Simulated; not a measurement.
Given:

ScTaPb₂O₆:
```
CELL_PARAMETERS angstrom
      0.00000     4.06581     4.06581
      4.06581     0.00000     4.06581
      4.06581     4.06581     0.00000
ATOMIC_POSITIONS crystal
  Sc 0.00000 0.00000 0.00000
  Ta 0.50000 0.50000 0.50000
  Pb 0.25000 0.25000 0.25000
  Pb 0.75000 0.75000 0.75000
  O  0.25625 0.25625 0.74375
  O  0.74375 0.74375 0.25625
  O  0.74375 0.25625 0.25625
  O  0.25625 0.74375 0.74375
  O  0.25625 0.74375 0.25625
  O  0.74375 0.25625 0.74375
```

This is the r²SCAN-relaxed structure.

All from the unnamed program at the r²SCAN level (PAW), unless another level is named. Predict the Bader charges.

Sc +2.12, Ta +3.01, Pb +1.43, O -1.33 e.

Space group Fm-3m. The first step of the workflow began from a Materials Project structure, measured or hypothetical; the Crystallography Open Database copy checked does not list it. Its standing as an ambient phase is unchecked. Symmetry was held in the r²SCAN relaxation; whether a distortion lowers the energy is not shown. The run is not spin-polarised. Scalar-relativistic: spin–orbit coupling is off unless named, which matters more the heavier the elements.

Potentials: the later of the program's two PAW sets.
